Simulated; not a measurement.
# PbSe with Mg replacing Pb: do the settings matter for the field gradients?

Cell: a supercell of PbSe (rock salt type, Fm-3m) built from a COD entry, with all atoms left at the host's positions.

```cif
data_MgPb26Se27
_symmetry_space_group_name_H-M 'Fm-3m'
_symmetry_Int_Tables_number 225
_cell_length_a 18.3639
_cell_length_b 18.3639
_cell_length_c 18.3639
_cell_angle_alpha 90.000
_cell_angle_beta 90.000
_cell_angle_gamma 90.000
loop_
_atom_site_label
_atom_site_type_symbol
_atom_site_symmetry_multiplicity
_atom_site_Wyckoff_symbol
_atom_site_fract_x
_atom_site_fract_y
_atom_site_fract_z
Mg Mg 4 a 0.0000 0.0000 0.0000
Pb2 Pb 48 h 0.1667 0.1667 0.0000
Pb5 Pb 32 f 0.3333 0.1667 0.1667
Pb15 Pb 24 e 0.5000 0.5000 0.3333
Se28 Se 32 f 0.1667 0.1667 0.1667
Se30 Se 24 e 0.5000 0.5000 0.1667
Se32 Se 48 i 0.5000 0.3333 0.3333
Se41 Se 4 b 0.5000 0.5000 0.5000
```

One atom of each set is listed; the run and its k-mesh use a cell of 54 atoms with edges of 12.99, 12.99, 12.99 Å.

Reference run. All values are calculated (DFT, PBE, plane waves and PAW, scalar-relativistic, 420 eV cutoff, Γ-centred 2×2×2 k-points, Fermi–Dirac smearing 0.01 eV), not measured.

(1) The input is changed as follows: `total_charge`: not typed → -6; `scf.max_iter`: not typed → 50. What happens to V_zz (10²¹ V/m²) and η?

Results:

(1) 

```tsv
site	V_zz reference	η reference	V_zz changed	η changed
Mg	0.00	–	0.00	–
Pb2	0.62	0.75	-1.08	0.39
Pb5	0.035	0.00	0.25	0.00
Pb15	3.22	0.00	-6.71	0.00
Se28	0.021	0.00	0.18	0.00
Se30	-0.29	0.00	-1.40	0.00
Se32	-0.094	0.54	0.59	0.13
```

The largest change of V_zz along a kept axis is on Pb15, from 3.22 to -6.71. Small gradients that grow severalfold: Se30 (-0.29 to -1.40). Where |V_zz| stays above 0.1 and the axes keep their order, η moves most on Pb2, from 0.75 to 0.39. V_zz changes sign on Pb15 (same axis), Pb2 (same axis). On Se32 the largest principal value lies along another axis in the second run, so the two V_zz can't be compared directly. Other sites without a gradient aren't listed. The changed cell holds a charge of -6 on a uniform background, so it isn't the same centre. The gap no longer holds the Fermi energy in the changed run, so its gradients also hang on the k-mesh and the smearing. SCF iterations: 7 and 13. The changed input holds a charge that the system can't hold, so its numbers aren't properties of the crystal.

On the reference run: The defect repeats with the cell of 54 atoms, so it feels its images: sites between two images don't show the values beside a lone defect, and zeros or small values of η there can come from the images' arrangement. Spin–orbit coupling is left out, which by the program's warning shifts gradients at and beside heavy atoms such as Pb by some per cent, and by up to a factor of two. With a gap of 0.4 eV on this mesh, small gradients can still move by 0.1 × 10²¹ V/m² or more as the k-mesh gets denser. The neighbours have not yet relaxed around the defect (largest force 0.67 eV/Å), so a real crystal will differ.

Cost: of two timed runs behind this (inputs of 54 atoms), the shorter took 59 s of wall time and the longer 72 s, on 4 threads of Intel Xeon Platinum 8488C (Sapphire Rapids). Launch command: `dft run input.yaml --threads 4 --pin off --max-ram 10240MiB --backend cpu --events-out ev --progress --plain --runs-dir out`. The machines were shared, so the times are rough. The program was a development build.
